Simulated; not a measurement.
Values for one crystal, relaxed and computed with DFT-PBE with PAW potentials; other levels are named.

| Property | Result |
|---|---|
| Volume per atom | 22.18 Å³ |
| Electronic character | metallic (no gap) |
| Formation energy from the elements (no fitted shifts) | -1.30 eV/atom |
| Density of states at the Fermi level | 0.04 states/eV per atom (mean over ±0.08 eV) |

Problem. Pick the material that matches.
(A) HfC, rock salt
(B) TiS2, CdI2 type
(C) TiB2, P6/mmm (Ti on 1a, B on 2d)
(D) SnS, P-6m2 (Sn on 1a, S on 1f)

Solution. B, TiS2, CdI2 type

Space group P-3m1 (CdI2 type). Symmetry was held in the PBE relaxation. No spin polarisation was allowed. The volume lies over 15 % above that of the usual cell of this phase: another minimum, or an error of the functional. A crystal of weakly bound layers computed without a dispersion correction: the cell and the soft elastic constants depend strongly on that. A small band overlap can be real or an error of a semilocal functional. The references are the lowest solids computed at this level, not always the standard phases.

Potentials: the later of the program's two PAW sets.
